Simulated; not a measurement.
A starting guess for PW:

```yaml
crystal:
  lattice:
    - [3.00837, 0.00000, 0.00000]
    - [0.00000, 3.00837, 0.00000]
    - [0.00000, 0.00000, 3.00837]
  atoms:
    - { symbol: W, position: [0.00000, 0.00000, 0.00000] }
    - { symbol: P, position: [0.50000, 0.50000, 0.50000] }
```

Task: What pressure does DFT-PBE with PAW potentials find here?

Result: 1.4 GPa.

Task: Cell and atoms are relaxed under the start's symmetry. What changes?

Result: The volume grows by 0.5 % and the energy changes by 0 meV/atom; space group Pm-3m. Structure at the end of this first relaxation, on a coarse k-mesh:
```yaml
crystal:
  lattice:
    - [3.01369, 0.00000, 0.00000]
    - [0.00000, 3.01369, 0.00000]
    - [0.00000, 0.00000, 3.01369]
  atoms:
    - { symbol: W, position: [0.00000, 0.00000, 0.00000] }
    - { symbol: P, position: [0.50000, 0.50000, 0.50000] }
```

The cell is a constructed one: a structure type filled with these elements; neither database checked (COD, Materials Project) lists it. COD files the formula under space group No. 62. Its standing as an ambient phase is unchecked. The PBE relaxation kept the symmetry of its start; whether a distortion lowers the energy is not shown. No spin polarisation was allowed. Spin–orbit coupling is left out wherever it is not named.

Potentials: the earlier of the program's two PAW sets.
